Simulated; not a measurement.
ZnS (zinc blende, F-43m) under volume change, the unnamed program at the r²SCAN level (PAW), scaled uniformly.

```csv
V (Å³/atom),E − E(relaxed) (meV/atom),P (GPa),gap on the k-mesh (eV)
17.803,46.0,9.11,3.15
18.389,___,___,___
18.976,4.6,2.56,2.84
19.563,0.0,0.00,2.70
20.150,4.1,-2.18,2.57
20.737,15.6,-4.03,2.44
21.324,___,___,___
```

Problem. What belongs in the gaps?

Solution. 
- 18.389, E − E(relaxed) (meV/atom): 19.3
- 18.389, P (GPa): 5.57
- 18.389, gap on the k-mesh (eV): 2.99
- 21.324, E − E(relaxed) (meV/atom): 33.3
- 21.324, P (GPa): -5.62
- 21.324, gap on the k-mesh (eV): 2.31

Problem. What does a third-order Birch–Murnaghan fit give for V₀, B₀ and B′?

Solution. V₀ = 19.56 Å³/atom, B₀ = 78.6 GPa, B′ = 4.3.

Problem. How does the gap respond to pressure near equilibrium?

Solution. dE_g/d ln V ≈ -4.6 eV, so dE_g/dP = −(dE_g/d ln V)/B₀ ≈ 59 meV/GPa (for the gap sampled on this mesh).

The r²SCAN relaxation kept the symmetry of its start.

Potentials: the later of the program's two PAW sets.
